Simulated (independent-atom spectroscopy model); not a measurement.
Electron backscattering and penetration of PrNdSb₂

Material: PrNdSb₂, density 6.6 g/cm³ (from a DFT-relaxed cell). Monte Carlo simulation with 6000 electron tracks, free-atom Dirac elastic cross sections and the Joy-Luo stopping power; no straggling, secondaries or channelling.

Beam tilt 30° from the normal.

| beam (keV) | backscatter coefficient | mean exit energy / beam energy | depth holding 99 % of tracks (nm) | median deposition depth (nm) | radius holding 90 % of exits (nm) |
| --- | --- | --- | --- | --- | --- |
| 2 | 0.43 | 0.73 | 50 | 13 | 23 |
| 7 | 0.45 | 0.75 | 280 | 78 | 150 |
| 25 | 0.47 | 0.77 | 2100 | 570 | 1100 |

Run: 0.93 s of CPU time on 1 thread of Intel(R) Xeon(R) Processor @ 2.60GHz (shared host), peak memory 0.87 GiB.
